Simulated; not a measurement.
Input:

Input:
```yaml
crystal:
  lattice:
    - [0.0, 2.4532863026, 2.4532863026]
    - [2.4532863026, 0.0, 2.4532863026]
    - [2.4532863026, 2.4532863026, 0.0]
  atoms:
    - { symbol: Y, position: [0.0, 0.0, 0.0] }
    - { symbol: N, position: [0.5, 0.5, 0.5] }
kpoints:
  mp_grid: { grid: [10, 10, 10] }
basis: { xc_grid: 2 }
hamiltonian:
  xc: pbe
  pseudopotentials: { paw: { folder: ./paw }, kind: paw }
scf:
  occupations: { method: gaussian, width: 0.01 }
relax:
  f_tol: 0.01
  max_steps: 60
  cell: { stress_tol: 0.015 }
output: { eigenvalues: true }
```

Output (shortened):

```
Pseudopotential: Y, paw, valence charge 11
Pseudopotential: N, paw, valence charge 5
Functional definition: PBE
Crystal: 2 atoms, lattice volume = 29.531 Å³
Basis set: ecut = 420 eV, 561 PW (Γ), exchange–correlation on 48×48×48 points (8 copies of the dense FFT grid, shifted against one another)
Bands: 12, of which v1, the nominal top of the filled ones, is band 8 counted from 1 (7 counted from 0)
Symmetry: 48 space group operations
Space group: Fm-3m (ITA 225), of the structure as read, at distance tolerance 3.1e-5 Å
k-points: 47 of 1000
SCF iter   1: F=—  HF=-4236.230075 eV  |F-HF|=—  |Δ(HF+E_count)|=         —  Δρ=4.74e-2  dr2=9.18e-1  ethr=3.10e-3  ⟨swp⟩=5.7  Hψ=2964  notcnv=0
preconditioner: auto → none
SCF iter   2: F=—  HF=-4236.100117 eV  |F-HF|=—  |Δ(HF+E_count)|=   1.30e-1  Δρ=1.94e-2  dr2=1.00e-1  ethr=3.10e-3  ⟨swp⟩=2.1  Hψ=1108  notcnv=0
SCF iter   3: F=—  HF=-4236.102419 eV  |F-HF|=—  |Δ(HF+E_count)|=   2.30e-3  Δρ=3.75e-3  dr2=3.52e-3  ethr=6.26e-4  ⟨swp⟩=2.0  Hψ=739  notcnv=0
SCF iter   4: F=—  HF=-4236.102863 eV  |F-HF|=—  |Δ(HF+E_count)|=   4.44e-4  Δρ=3.78e-4  dr2=3.39e-5  ethr=2.20e-5  ⟨swp⟩=2.6  Hψ=887  notcnv=0
SCF iter   5: F=—  HF=-4236.102860 eV  |F-HF|=—  |Δ(HF+E_count)|=   2.77e-6  Δρ=9.90e-5  dr2=3.20e-6  ethr=2.12e-7  ⟨swp⟩=2.7  Hψ=876  notcnv=0
SCF iter   6: F=—  HF=-4236.102860 eV  |F-HF|=—  |Δ(HF+E_count)|=   3.68e-7  Δρ=4.15e-5  dr2=6.36e-7  ethr=2.00e-8  ⟨swp⟩=1.8  Hψ=666  notcnv=0
SCF iter   7: F=-4236.102860 eV  HF=-4236.102860 eV  |F-HF|=9.27e-9  |Δ(HF+E_count)|=   1.22e-7  Δρ=5.55e-6  dr2=1.08e-8  ethr=6.25e-10  ⟨swp⟩=3.0  Hψ=1973  notcnv=0
SCF 1 converged in 7 iterations: F = -4236.102860 eV  dr2 = 1.08e-8
relax step   1: F+E_penalty+E_count = -4236.10285969 eV  Δ(F+E_penalty+E_count) = +0.000e0 eV  max|allowed force component| = 0.0 eV/Å  Δτ_max = 0.0000 Å  P = -0.034 GPa  Ω = 29.531 Å³  (7 SCF iters, dr2 threshold 1.00e-7 eV, accepted)
Crystal: 2 atoms, lattice volume = 29.517 Å³
iter 1 solved again at ethr=5.10e-9 eV; its pass at ethr=3.10e-3 eV (dr2=8.17e-7 eV) is discarded
SCF iter   1: F=—  HF=-4236.102878 eV  |F-HF|=—  |Δ(HF+E_count)|=         —  Δρ=4.59e-5  dr2=7.30e-7  ethr=5.10e-9  ⟨swp⟩=2.0  Hψ=3714  notcnv=0
preconditioner: auto → none
SCF iter   2: F=—  HF=-4236.102873 eV  |F-HF|=—  |Δ(HF+E_count)|=   5.46e-6  Δρ=9.67e-6  dr2=3.56e-8  ethr=4.56e-9  ⟨swp⟩=2.0  Hψ=684  notcnv=0
iter 3 did not close the SCF: its close was put off for the readings that it lacked (scf_convergence_deferred on its scf_iter line)
SCF iter   3: F=-4236.102873 eV  HF=-4236.102873 eV  |F-HF|=3.26e-10  |Δ(HF+E_count)|=   2.14e-9  Δρ=2.25e-6  dr2=1.11e-9  ethr=2.23e-10  ⟨swp⟩=2.0  Hψ=689  notcnv=0
iter 4 did not close the SCF: its close was put off for the readings that it lacked (scf_convergence_deferred on its scf_iter line)
SCF iter   4: F=-4236.102873 eV  HF=-4236.102873 eV  |F-HF|=2.73e-12  |Δ(HF+E_count)|=  5.04e-10  Δρ=2.00e-7  dr2=5.17e-12  ethr=6.94e-12  ⟨swp⟩=2.6  Hψ=929  notcnv=0
iter 5 did not close the SCF: its close was put off for the readings that it lacked (scf_convergence_deferred on its scf_iter line)
SCF iter   5: F=-4236.102873 eV  HF=-4236.102873 eV  |F-HF|=1.82e-12  |Δ(HF+E_count)|=    0.00e0  Δρ=3.09e-8  dr2=1.11e-13  ethr=1.00e-12  ⟨swp⟩=1.0  Hψ=564  notcnv=0
iter 6 did not close the SCF: its close was put off for the readings that it lacked (scf_convergence_deferred on its scf_iter line)
SCF iter   6: F=-4236.102873 eV  HF=-4236.102873 eV  |F-HF|=9.09e-13  |Δ(HF+E_count)|=  3.64e-12  Δρ=3.72e-9  dr2=2.55e-15  ethr=1.00e-12  ⟨swp⟩=1.0  Hψ=564  notcnv=0
SCF iter   7: F=-4236.102873 eV  HF=-4236.102873 eV  |F-HF|=3.64e-12  |Δ(HF+E_count)|=    0.00e0  Δρ=8.62e-10  dr2=2.45e-16  ethr=1.00e-12  ⟨swp⟩=1.0  Hψ=1316  notcnv=0
SCF 2 converged in 7 iterations: F = -4236.102873 eV  dr2 = 2.45e-16
relax step   2: F+E_penalty+E_count = -4236.10287264 eV  Δ(F+E_penalty+E_count) = -1.295e-5 eV  max|allowed force component| = 0.0 eV/Å  Δτ_max = 0.0000 Å  P = +0.038 GPa  Ω = 29.517 Å³  energy of the carried Pulay correction = +1.308e-5 eV  (7 SCF iters, dr2 …
Crystal: 2 atoms, lattice volume = 29.524 Å³
iter 1 solved again at ethr=1.72e-9 eV; its pass at ethr=3.10e-3 eV (dr2=2.76e-7 eV) is discarded
SCF iter   1: F=—  HF=-4236.102872 eV  |F-HF|=—  |Δ(HF+E_count)|=         —  Δρ=2.67e-5  dr2=2.49e-7  ethr=1.72e-9  ⟨swp⟩=1.6  Hψ=3586  notcnv=0
preconditioner: auto → none
SCF iter   2: F=—  HF=-4236.102867 eV  |F-HF|=—  |Δ(HF+E_count)|=   5.39e-6  Δρ=5.65e-6  dr2=1.25e-8  ethr=1.56e-9  ⟨swp⟩=2.1  Hψ=686  notcnv=0
SCF iter   3: F=—  HF=-4236.102867 eV  |F-HF|=—  |Δ(HF+E_count)|=  9.75e-10  Δρ=1.22e-6  dr2=2.90e-10  ethr=7.82e-11  ⟨swp⟩=2.0  Hψ=686  notcnv=0
SCF iter   4: F=—  HF=-4236.102867 eV  |F-HF|=—  |Δ(HF+E_count)|=  1.46e-10  Δρ=1.09e-7  dr2=2.58e-12  ethr=1.81e-12  ⟨swp⟩=2.1  Hψ=942  notcnv=0
iter 5 did not close the SCF: its close was put off for the readings that it lacked (scf_convergence_deferred on its scf_iter line)
SCF iter   5: F=-4236.102867 eV  HF=-4236.102867 eV  |F-HF|=0.00e0  |Δ(HF+E_count)|=    0.00e0  Δρ=2.19e-8  dr2=5.13e-14  ethr=1.00e-12  ⟨swp⟩=1.0  Hψ=564  notcnv=0
iter 6 did not close the SCF: its close was put off for the readings that it lacked (scf_convergence_deferred on its scf_iter line)
SCF iter   6: F=-4236.102867 eV  HF=-4236.102867 eV  |F-HF|=9.09e-13  |Δ(HF+E_count)|=    0.00e0  Δρ=4.65e-9  dr2=7.09e-15  ethr=1.00e-12  ⟨swp⟩=1.0  Hψ=564  notcnv=0
iter 7 did not close the SCF: its close was put off for the readings that it lacked (scf_convergence_deferred on its scf_iter line)
SCF iter   7: F=-4236.102867 eV  HF=-4236.102867 eV  |F-HF|=9.09e-13  |Δ(HF+E_count)|=  1.82e-12  Δρ=8.13e-10  dr2=2.47e-16  ethr=1.00e-12  ⟨swp⟩=1.0  Hψ=564  notcnv=0
iter 8 did not close the SCF: its close was put off for the readings that it lacked (scf_convergence_deferred on its scf_iter line)
SCF iter   8: F=-4236.102867 eV  HF=-4236.102867 eV  |F-HF|=0.00e0  |Δ(HF+E_count)|=  1.82e-12  Δρ=2.07e-10  dr2=1.33e-17  ethr=1.00e-12  ⟨swp⟩=1.0  Hψ=564  notcnv=0
SCF iter   9: F=-4236.102867 eV  HF=-4236.102867 eV  |F-HF|=2.73e-12  |Δ(HF+E_count)|=  9.09e-13  Δρ=6.20e-11  dr2=1.39e-18  ethr=1.00e-12  ⟨swp⟩=1.3  Hψ=1331  notcnv=0
SCF 3 converged in 9 iterations: F = -4236.102867 eV  dr2 = 1.39e-18
relax step   3: F+E_penalty+E_count = -4236.10286658 eV  Δ(F+E_penalty+E_count) = -6.888e-6 eV  max|allowed force component| = 0.0 eV/Å  Δτ_max = 0.0000 Å  P =  0.000 GPa  Ω = 29.524 Å³  energy of the carried Pulay correction = +6.198e-6 eV  (9 SCF iters, accepted)
Crystal: 2 atoms, lattice volume = 29.524 Å³
iter 1 solved again at ethr=6.07e-8 eV; its pass at ethr=3.10e-3 eV (dr2=9.71e-6 eV) is discarded
SCF iter   1: F=—  HF=-4236.102872 eV  |F-HF|=—  |Δ(HF+E_count)|=         —  Δρ=8.06e-7  dr2=2.03e-10  ethr=6.07e-8  ⟨swp⟩=3.0  Hψ=4785  notcnv=0
preconditioner: auto → none
SCF iter   2: F=—  HF=-4236.102867 eV  |F-HF|=—  |Δ(HF+E_count)|=   5.83e-6  Δρ=6.03e-7  dr2=1.18e-10  ethr=1.27e-12  ⟨swp⟩=3.1  Hψ=1149  notcnv=0
SCF iter   3: F=—  HF=-4236.102867 eV  |F-HF|=—  |Δ(HF+E_count)|=  1.09e-11  Δρ=3.29e-7  dr2=3.50e-11  ethr=1.00e-12  ⟨swp⟩=1.0  Hψ=564  notcnv=0
SCF iter   4: F=—  HF=-4236.102867 eV  |F-HF|=—  |Δ(HF+E_count)|=  2.73e-12  Δρ=1.76e-7  dr2=9.76e-12  ethr=1.00e-12  ⟨swp⟩=1.0  Hψ=564  notcnv=0
SCF iter   5: F=—  HF=-4236.102867 eV  |F-HF|=—  |Δ(HF+E_count)|=    0.00e0  Δρ=1.56e-7  dr2=7.69e-12  ethr=1.00e-12  ⟨swp⟩=1.0  Hψ=564  notcnv=0
SCF iter   6: F=—  HF=-4236.102867 eV  |F-HF|=—  |Δ(HF+E_count)|=  9.09e-13  Δρ=1.65e-7  dr2=8.69e-12  ethr=1.00e-12  ⟨swp⟩=1.0  Hψ=564  notcnv=0
iter 7 did not close the SCF: its close was put off for the readings that it lacked (scf_convergence_deferred on its scf_iter line)
SCF iter   7: F=-4236.102867 eV  HF=-4236.102867 eV  |F-HF|=0.00e0  |Δ(HF+E_count)|=    0.00e0  Δρ=4.45e-8  dr2=5.81e-13  ethr=1.00e-12  ⟨swp⟩=1.0  Hψ=564  notcnv=0
iter 8 did not close the SCF: its close was put off for the readings that it lacked (scf_convergence_deferred on its scf_iter line)
SCF iter   8: F=-4236.102867 eV  HF=-4236.102867 eV  |F-HF|=9.09e-13  |Δ(HF+E_count)|=    0.00e0  Δρ=6.75e-8  dr2=1.43e-12  ethr=1.00e-12  ⟨swp⟩=1.0  Hψ=564  notcnv=0  recentre
iter 9 did not close the SCF: its close was put off for the readings that it lacked (scf_convergence_deferred on its scf_iter line)
SCF iter   9: F=-4236.102867 eV  HF=-4236.102867 eV  |F-HF|=0.00e0  |Δ(HF+E_count)|=    0.00e0  Δρ=3.24e-8  dr2=3.12e-13  ethr=1.00e-12  ⟨swp⟩=1.0  Hψ=564  notcnv=0
iter 10 did not close the SCF: its close was put off for the readings that it lacked (scf_convergence_deferred on its scf_iter line)
SCF iter  10: F=-4236.102867 eV  HF=-4236.102867 eV  |F-HF|=9.09e-13  |Δ(HF+E_count)|=  2.73e-12  Δρ=2.38e-9  dr2=2.07e-15  ethr=1.00e-12  ⟨swp⟩=1.0  Hψ=564  notcnv=0
SCF iter  11: F=-4236.102867 eV  HF=-4236.102867 eV  |F-HF|=9.09e-13  |Δ(HF+E_count)|=  1.82e-12  Δρ=7.99e-10  dr2=1.50e-16  ethr=1.00e-12  ⟨swp⟩=2.1  Hψ=1616  notcnv=0
SCF 4 converged in 11 iterations: F = -4236.102867 eV  dr2 = 1.50e-16
relax step   4: F+E_penalty+E_count = -4236.10286658 eV  Δ(F+E_penalty+E_count) = +1.819e-12 eV  max|allowed force component| = 0.0 eV/Å  Δτ_max = 0.0000 Å  P =  0.000 GPa  Ω = 29.524 Å³  stress off target by 4.99e-4 GPa  SCF on the basis re-selected at this …
basis re-selected at this cell: Δ(F+E_penalty+E_count) = +1.819e-12 eV, ΔP =  0.000 GPa vs the last step
the relaxation is at rest under the 48 symmetry operations that the run kept from its start: a minimum is not shown …
SCF converged after 11 iterations
Stability not checked: this state was not tested for a lower state beside it, because too few of the mixer's solves of this state at the end of the SCF gave a …
Free energy (F): -4236.102867 eV
Harris-Foulkes:  -4236.102867 eV  (|F-HF|=9.09e-13)
Internal energy: -4236.102867 eV  (E = F + TS)
E sigma→0 (E₀):  -4236.102867 eV
Fermi energy:    11.977736 eV
--- Per-component energies (eV) ---
  E_band       = -51.772029
  E_kinetic    = 445.768162
  E_local      = -584.821253  (includes V_loc(G=0)·N_el)
  E_nonlocal   = 60.416664
  E_hartree    = 183.917152
  E_xc         = -240.399080
  E_vxc        = -283.874777  (∫ρ·V_xc dr)
  E_paw        = -2942.755293  (= ΣΔE_a)
  E_vpaw       = -57.095973  (= ΣTr[D̂ρ^β])
  E_aug_tail   = 0.000844  (compensation charges beyond the density's cutoff)
  E_ewald      = -1158.230063
  E_smearing   =  0.000000  (= −TS)
  E_closure    = 0.000000  (closes the sum)
  Σ components = -4236.102867   (vs F -4236.102867, Δ=0.00e0)
  [band-id]    e_kinetic+e_local+e_nonlocal+2·e_hartree+e_vxc+e_vpaw+e_augmentation_tail = -51.772029   (vs E_band -51.772029, Δ=-4.60e-8)
--- Forces (eV/Å), atoms counted from 1 ---
  atom   1  Y      0.00000000     0.00000000     0.00000000
  atom   2  N      0.00000000     0.00000000     0.00000000
  max |Σ_I F_I| component: 0.0 eV/Å
--- Stress (GPa, compression-positive) ---
       -0.000499       0.000000       0.000000
        0.000000      -0.000499       0.000000
        0.000000       0.000000      -0.000499
  P = ⅓ Tr σ = -0.0005 GPa (-0.005 kbar)
--- Band table (eV; the first three rows and the last of 47) ---
  k-point 0: bands = ["-28.9705", "-8.6321", "-8.6321", "-8.6321", "-0.9903", "11.8741", "11.8741", "11.8741", "15.0000", "15.0000", "15.0000", "15.9451"]
  k-point 1: bands = ["-28.9597", "-8.7506", "-8.6400", "-8.6400", "-0.8234", "11.2529", "11.5391", "11.5391", "15.0746", "15.2424", "15.2424", "16.5241"]
  k-point 2: bands = ["-28.9314", "-9.0429", "-8.6605", "-8.6605", "-0.3968", "10.0601", "10.8598", "10.8598", "15.2931", "15.8861", "15.8861", "17.7325"]
  k-point 46: bands = ["-28.8195", "-9.2811", "-9.1255", "-9.0197", "-0.1471", "9.8912", "10.2925", "10.4212", "14.8833", "16.8438", "19.0578", "19.7146"]
--- Relaxed structure (3 steps of the walk, 2 accepted, 1 SCFs on fresh bases) ---
  F+E_penalty+E_count = -4236.10286658 eV   max|allowed force component| = 0.0 eV/Å   (the final SCF, on the basis selected at the relaxed cell)
  cell:  # Å, volume = 29.5245 Å³
    - [0.0, 2.4531117499737047, 2.4531117499737047]
    - [2.4531117499737047, 0.0, 2.4531117499737047]
    - [2.4531117499737047, 2.4531117499737047, 0.0]
  atoms:
    - { symbol: Y, position: [6.972563343488034e-48, -7.06553085473454e-48, -7.809270944706597e-48] }
    - { symbol: N, position: [0.5, 0.5, 0.5] }
```

Cost: roughly 5 core-seconds on shared cores.

The cell was relaxed with PBE under the symmetry of its start. No spin polarisation was allowed. Scalar-relativistic: spin–orbit coupling is off unless named, which matters more the heavier the elements.

Potentials: the earlier of the program's two PAW sets.

The program is a plane-wave DFT code.
